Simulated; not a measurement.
BaMg$_{2}$P$_{2}$:
```yaml
crystal:
  lattice:
    - [4.36799, 0.00000, 0.00000]
    - [-2.18400, 3.78279, 0.00000]
    - [0.00000, 0.00000, 7.60614]
  atoms:
    - { symbol: Ba, position: [0.00000, 0.00000, 0.00000] }
    - { symbol: Mg, position: [0.66667, 0.33333, 0.37754] }
    - { symbol: Mg, position: [0.33333, 0.66667, 0.62246] }
    - { symbol: P, position: [0.66667, 0.33333, 0.72250] }
    - { symbol: P, position: [0.33333, 0.66667, 0.27750] }
```

Relaxed with r²SCAN. Special points in fractions of this cell's reciprocal vectors: Γ (0.000, 0.000, 0.000); M (0.500, 0.000, 0.000); K (0.333, 0.333, 0.000); A (0.000, 0.000, 0.500); L (0.500, 0.000, 0.500); H (0.333, 0.333, 0.500).

List the band energies nearest the valence-band maximum at these points for r²SCAN in a plane-wave PAW code.

In eV from the valence-band maximum; about four levels below and three above (degenerate sets whole), none deeper than 8.9 eV; points with the same levels are listed once.

| k | below | above |
|---|---|---|
| Γ | -0.80 -0.80 -0.05 0.00 0.00 | 2.41 3.19 3.25 |
| M | -1.34 -1.16 -1.13 -0.87 | 1.48 4.11 4.33 |
| K | -2.64 -1.01 -0.96 -0.96 | 3.84 3.84 3.92 |
| A | -0.47 -0.47 -0.45 -0.45 | 2.73 3.64 3.64 |
| L | -1.73 -1.48 -0.39 -0.37 | 1.74 2.79 4.20 |
| H | -2.17 -1.71 -1.21 -1.21 | 3.16 3.16 4.61 |

Space group P-3m1. The workflow started from a Materials Project entry (that database holds measured and hypothetical structures alike); the Crystallography Open Database copy checked does not list it. Its standing as an ambient phase is unchecked. The r²SCAN relaxation kept the symmetry of its start; its stability against distortions is not shown here. Spin–orbit coupling is left out wherever it is not named.

Potentials: the later of the program's two PAW sets.
